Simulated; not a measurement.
Calculated with an electronic-structure code: Sn$_{3}$BiB, settings compared

The input file (plane waves):

```yaml
crystal:
  lattice:
    - [4.87145, 0.0, 0.0]
    - [0.0, 4.87145, 0.0]
    - [0.0, 0.0, 4.87145]
  atoms:
    - { symbol: Bi, position: [0.0, 0.0, 0.0] }
    - { symbol: Sn, position: [0.0, 0.5, 0.5] }
    - { symbol: Sn, position: [0.5, 0.0, 0.5] }
    - { symbol: Sn, position: [0.5, 0.5, 0.0] }
    - { symbol: B, position: [0.5, 0.5, 0.5] }
  symmetry: { tolerance: 0.0003 }
kpoints:
  mp_grid: { grid: [4, 4, 4], shift: [0, 0, 0] }
magnetization:
  spin_polarized: false
scf:
  occupations: { method: cold, width: 0.0139 }
hamiltonian:
  pseudopotentials: { kind: paw }
  xc: pbe
basis:
  ecutwfc: 420
output:
  forces: true
  stress: true
  eigenvalues: true
```

Launch command:

```bash
dft run input.yaml --threads 1 --pin off --max-ram 2560MiB --backend cpu --events-out ev --progress --plain --runs-dir out
```

Origin of the cell: a known structure type with other elements, at an estimated volume, so it need not be a known compound.

Output of this run (shortened):

```
Pseudopotentials: kind: paw
Pseudopotential: Bi, paw, valence charge 15, recommended cutoff 420 eV (normal), Bi.paw
Pseudopotential: Sn, paw, valence charge 14, recommended cutoff 420 eV (normal), Sn.paw
Pseudopotential: B, paw, valence charge 3, recommended cutoff 420 eV (normal), B.paw
Functional definition: PBE
  exchange = pbe_x(kappa = kappa, mu = beta*pi^2/3)
  correlation = pbe_c(beta = beta)
Crystal: 5 atoms, lattice volume = 115.605 Å³
Basis set: ecut = 420 eV, 2301 PW (Γ), exchange–correlation on 72×72×72 points (8 copies of the dense FFT grid, shifted against one another)
Bands: 36, of which v1, the nominal top of the filled ones, is band 30 counted from 1 (29 counted from 0)
Symmetry: 48 space group operations
Space group: Pm-3m (ITA 221), of the structure as read, at distance tolerance 1.5e-3 Å
[… 7 lines left out …]
Initial density: superposition of atomic densities (neutral atoms: chi_scale 0, normalization atom), corrected by the library's trained network
Functional: x = pbe(κ = 0.804, μ = 0.219515), c = pbe(β = 0.066725)
SCF iter   1: F=—  HF=-30622.466946 eV  Δρ=3.94e-3  dr2=7.01e-2
SCF iter   2: F=—  HF=-30622.455176 eV  S|Δr|=    0.00e0  Δρ=2.10e-3  dr2=2.21e-2  defer=12
SCF iter   3: F=—  HF=-30622.449632 eV  S|Δr|=    0.00e0  Δρ=1.09e-3  dr2=3.18e-3  defer=15
SCF iter   4: F=—  HF=-30622.450824 eV  S|Δr|=    0.00e0  Δρ=1.38e-3  dr2=6.34e-3  defer=15
SCF iter   5: F=—  HF=-30622.449998 eV  S|Δr|=    0.00e0  Δρ=1.18e-3  dr2=4.74e-3  defer=15
SCF iter   6: F=—  HF=-30622.449369 eV  S|Δr|=    0.00e0  Δρ=3.30e-4  dr2=3.79e-4  defer=15
SCF iter   7: F=—  HF=-30622.449339 eV  S|Δr|=    0.00e0  Δρ=1.74e-4  dr2=9.57e-5  defer=15
SCF iter   8: F=—  HF=-30622.449294 eV  S|Δr|=    0.00e0  Δρ=5.05e-5  dr2=7.51e-6  defer=15
SCF iter   9: F=—  HF=-30622.449294 eV  S|Δr|=    0.00e0  Δρ=2.76e-5  dr2=2.49e-6  defer=15
SCF iter  10: F=-30622.449293 eV  HF=-30622.449293 eV  S|Δr|=    0.00e0  Δρ=1.36e-6  dr2=6.02e-9
SCF 1 converged in 10 iterations: F = -30622.449293 eV  dr2 = 6.02e-9
SCF converged after 10 iterations
Stability not checked: this state was not tested for a lower state beside it, because cold or Methfessel-Paxton smearing, or corrected tetrahedra, fill the levels in a way that the test cannot read (fill_not_monotonic; […]
Free energy (F): -30622.449293 eV
Harris-Foulkes:  -30622.449293 eV  (|F-HF|=5.23e-9)
Internal energy: -30622.449109 eV  (E = F + TS)
E sigma→0 (E₀):  -30622.449232 eV
Entropy (-TS):   -0.000184 eV (-0.037 meV/atom)
Fermi energy:    11.374405 eV
--- Per-component energies (eV) ---
  E_band       = -280.605258
  E_kinetic    = 907.996622
  E_local      = -3835.731724  (includes V_loc(G=0)·N_el)
  E_nonlocal   = 475.332295
  E_hartree    = 1996.688502
  E_xc         = -1331.846131
  E_vxc        = -471.343275  (∫ρ·V_xc dr)
  E_paw        = -23148.233314  (= ΣΔE_a)
  E_vpaw       = -1350.235303  (= ΣTr[D̂ρ^β])
  E_aug_tail   = -0.000442  (compensation charges beyond the density's cutoff)
  E_ewald      = -5686.654917
  E_smearing   = -0.000184  (= −TS)
  Σ components = -30622.449293   (vs F -30622.449293, Δ=0.00e0)
--- Forces (eV/Å), atoms counted from 1 ---
  atom   1  Bi    -0.000000     0.000000    -0.000000
  atom   2  Sn     0.000000     0.000000     0.000000
  atom   3  Sn     0.000000    -0.000000    -0.000000
  atom   4  Sn     0.000000     0.000000     0.000000
  atom   5  B      0.000000     0.000000     0.000000
  max |Σ_I F_I| component: 0.0 eV/Å
--- Stress (GPa, compression-positive) ---
        4.251764       0.000000       0.000000
       -0.000000       4.251764      -0.000000
        0.000000      -0.000000       4.251764
  P = ⅓ Tr σ = 4.2518 GPa (42.518 kbar)
```

The same input was run again with these changes:

1. `scf.algorithm` default → direct_min; `scf.occupations.width` 0.0139 → 0.2
2. `scf.n_extra_bands` default → 4
3. `scf.occupations.width` 0.0139 → default; `scf.occupations.method` cold → tetrahedron; `kpoints.mp_grid.shift` [0, 0, 0] → [0.5, 0.5, 0.5]; `crystal.symmetry` { tolerance: 0.0003 } → { detect: false }
4. `crystal.atoms[0].symbol` Bi → bi; `scf.max_iter` default → 75

| run | end | SCF iterations | P (GPa) | max force component (eV/Å) | gap on mesh (eV) | moment (μB) | ΔE(σ→0) (meV/atom) |
| --- | --- | --- | --- | --- | --- | --- | --- |
| base | converged | 10 | 4.25 | 0.000 | none | – | 0 |
| 1 | converged | 12 | 4.34 | 0.000 | – | – | -1.98 |
| 2 | converged | 10 | 4.25 | 0.000 | none | – | 0.00 |
| 3 | converged | 6 | 4.52 | 0.000 | none | – | -13.44 |
| 4 | input refused | 0 | – | – | – | – | – |

Energies are compared only where functional, datasets, charge and starting cell are the same.

Caveats of the base run: no spin-orbit coupling, though heavy elements are present; the k mesh is coarse if the cell is a metal.

Run 1: wide smearing.
Run 3: forces and stress under tetrahedra may miss the slope of the energy.

The base run ran for 3 s of wall time on 1 CPU thread(s) of a shared host, from the program's own first density.
